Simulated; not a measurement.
**La2SbAs3 and its competing phases**

Level of theory: DFT PBE, scalar-relativistic, plane waves, PAW. All cells share a 420 eV cutoff and Γ-centred k meshes spaced at most about 0.3 Å⁻¹ (about 0.25 or finer for metals, 2π included). No spin polarisation.

The zero of energy is the elements' standard structures at the same level; no fitted shifts are applied.

All energies are static (0 K, no zero-point motion). These runs have no spin–orbit coupling, which can matter for Sb. The reference form of As is held partly by dispersion forces, which this level lacks.

The competitors are the elements and 7 reference phases of this chemical system (from databases or known types: La2Sb, La4Sb3, LaAs, LaAs2, LaSb, LaSb2, SbAs), relaxed at the same level; other known phases may be missing.

The candidate was reached from: CeB2Ir3 type (P6/mmm).

```cif
data_structure
_symmetry_space_group_name_H-M 'P6/mmm'
_symmetry_Int_Tables_number 191
_cell_length_a 5.9821
_cell_length_b 5.9821
_cell_length_c 5.1686
_cell_angle_alpha 90.000
_cell_angle_beta 90.000
_cell_angle_gamma 120.000
_cell_volume 160.18
loop_
_atom_site_label
_atom_site_type_symbol
_atom_site_symmetry_multiplicity
_atom_site_Wyckoff_symbol
_atom_site_fract_x
_atom_site_fract_y
_atom_site_fract_z
_atom_site_occupancy
La1 La 2 c 0.33333 0.66667 0.00000 1
Sb1 Sb 1 a 0.00000 0.00000 0.00000 1
As1 As 3 g 0.50000 0.00000 0.50000 1
```

Q: Into what would it decompose?

A: Its formation energy is -0.675 eV/atom. The lowest competing mixture at this composition is this:

```csv
phase,space group,source,share of atoms,ΔE_f (eV/atom)
Sb,-,element,0.1667,-0.0015
LaAs2,P2_1/c (No. 14),Materials Project,0.5000,-1.059
LaAs,Fm-3m (No. 225),Materials Project,0.3333,-1.566
```

The lowest database cell of Sb (-0.0015) lies slightly below the reference, hence the non-zero entry.

The mixture lies at -1.052 eV/atom, and the candidate lies 0.38 eV/atom above it. The candidate matches no cell in the subsets of the Crystallography Open Database and the Materials Project at hand. A phase this far over the hull is unlikely to be made.
